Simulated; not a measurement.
# K₄I₂O₉: a ladder of calculations

Cell of run 1: an entry of the Crystallography Open Database (COD).

Space group P6_3/mmc (No. 194); a = 6.2100, c = 15.3600 Å, γ = 120.00°.

| site | Wyckoff | site symmetry | x | y | z |
| --- | --- | --- | --- | --- | --- |
| K1 | 2b | -6m2 | 0.0000 | 0.0000 | 0.2500 |
| K3 | 2a | -3m. | 0.0000 | 0.0000 | 0.0000 |
| K5 | 4f | 3m. | 0.3333 | 0.6667 | 0.0886 |
| I | 4f | 3m. | 0.3333 | 0.6667 | 0.6550 |
| O13 | 12k | .m. | 0.1897 | 0.3794 | 0.6016 |
| O25 | 6h | mm2 | 0.5384 | 0.0768 | 0.2500 |

One atom of each set is listed.

Relaxed positions (PBE, cell held):

K1 (0.0000, 0.0000, 0.2500)
K3 (0.0000, 0.0000, 0.0000)
K5 (0.3333, 0.6667, 0.0929)
I (0.3333, 0.6667, 0.6559)
O13 (0.1847, 0.3693, 0.5994)
O25 (0.5315, 0.0631, 0.2500)

All runs are DFT with the program (plane waves and PAW, scalar-relativistic unless spin–orbit coupling is named, Γ-centred meshes, Fermi–Dirac smearing where given) in this cell.

Run 1: PBE, atoms as given; 420 eV, 4×4×2 k-points, smearing 0.02 eV.
Run 2: PBE, atoms relaxed; 420 eV, 4×4×2 k-points, smearing 0.02 eV.
Run 3: r2SCAN, at the relaxed atoms; 500 eV, 4×4×2 k-points, smearing 0.02 eV.
Run 4: PBE with spin–orbit coupling, at the relaxed atoms; 420 eV, 4×4×2 k-points, smearing 0.02 eV.

| run | K1 V_zz (η) | K5 V_zz (η) | I V_zz (η) | O13 V_zz (η) | O25 V_zz (η) |
| --- | --- | --- | --- | --- | --- |
| 1 | 0.41 (0.00) | 0.75 (0.00) | 10.74 (0.00) | 13.93 (0.04) | -13.20 (0.81) |
| 2 | -0.077 (0.00) | 0.96 (0.00) | 9.58 (0.00) | 16.12 (0.03) | -14.19 (0.54) |
| 3 | -0.18 (0.00) | 1.01 (0.00) | 10.44 (0.00) | 16.61 (0.03) | -14.73 (0.53) |
| 4 | ? | ? | ? | ? | ? |

V_zz in 10²¹ V/m²; 5 of the 6 sets of like atoms are followed.

Problem. Estimate the row of run 4.

Solution. K1: -0.074 (0.00); K5: 0.95 (0.00); I: 9.49 (0.00); O13: 16.18 (0.03); O25: -14.21 (0.54). It lies nearest to run 2, from whose tensors on these sites it differs by 0.09 at most (largest principal value of the difference, on I). Taken one at a time, the positions of the atoms (as given or relaxed) move the tensors on these sites by up to 2.19 (largest principal value of the change, on O13), the functional (r2SCAN with its higher cutoff) by 0.86 (I), spin–orbit coupling by 0.09 (I).

The database entry as given showed forces above 3 eV/Å or a pressure above 30 GPa, though relaxing it moves no atom far. With these PAW files V_zz is typically within 2 to 3 % of all-electron values, but misses above 10 % occur on I. In runs 1, 3 the atoms aren't at the calculated equilibrium (largest force 4.3, 0.67 eV/Å). The cell isn't the equilibrium one in run 1 (calculated pressure 9 GPa), and the entry's cell may itself be off.

Run times: 4 timed runs behind this (inputs of 30 atoms) took 71 s to 27 min of wall time each, on one thread of Arm Neoverse V1. Launch command: `dft run input.yaml --threads 1 --pin off --max-ram 3072MiB --backend cpu --events-out ev --progress --plain --runs-dir out`. The hosts were shared, and the program was a development build.
